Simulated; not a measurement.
Al2Au (fluorite or antifluorite type), relaxed and computed with several functionals (plane waves, PAW).

```json
[
 {"functional": "PBE", "a (Å)": "6.060", "ΔH_f (eV/atom)": "-0.44", "B₀ by P(V) fit (GPa)": "104"},
 {"functional": "LDA", "a (Å)": "5.956", "ΔH_f (eV/atom)": "-0.50", "B₀ by P(V) fit (GPa)": "121"},
 {"functional": "PBEsol", "a (Å)": "6.002", "ΔH_f (eV/atom)": "-0.45", "B₀ by P(V) fit (GPa)": "115"}
]
```

All cells were relaxed under the symmetry of their starts (and spin orders); stability against distortions was not tested throughout. Spin–orbit coupling is left out wherever it is not named.

Potentials: the earlier of the program's two PAW sets. The files were generated under PBE; for other functionals the program regenerates the frozen cores, and for LDA and PBEsol the local potential too.

The program is a plane-wave DFT code.

Formation energies count from the lowest solids of the elements computed at the same level, not from gases.
